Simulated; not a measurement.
SnH2:
```
CELL_PARAMETERS angstrom
      3.57413     0.00000     0.00000
     -1.78706     3.09528     0.00000
      0.00000     0.00000    30.00000
ATOMIC_POSITIONS crystal
  H  0.33333 0.66667 0.47287
  Sn 0.00000 0.00000 0.50000
  H  0.66667 0.33333 0.52713
```
Free-standing layer in the xy plane with vacuum along z and no interaction between images.

Relaxed with r²SCAN+D4. Special points in fractions of this cell's reciprocal vectors: Γ (0.000, 0.000, 0.000); M (0.500, 0.000, 0.000); K (0.333, 0.333, 0.000).

Task: List the band energies nearest the Fermi level at these points for r²SCAN+D4 in a plane-wave PAW code.

Result: In eV from the Fermi level; about four levels below and three above (degenerate sets whole), none deeper than 8.9 eV; … stands for higher levels left out; points with the same levels are listed once.

```json
[
 {"k": "Γ", "below": "-5.08", "above": "2.64 2.83 …"},
 {"k": "M", "below": "-7.50 -7.10 -1.79 -0.04", "above": "2.00 …"},
 {"k": "K", "below": "-6.29 -5.79 -5.79", "above": "0.85 …"}
]
```

Space group P-3m1 (1T). The layer was typed in or built on a layer type; whether it exists free-standing was not checked. The cell was relaxed with r²SCAN+D4 under the symmetry of its start; whether a distortion lowers the energy is not shown. Scalar-relativistic: spin–orbit coupling is off unless named, which matters more the heavier the elements.

Potentials: the later of the program's two PAW sets.
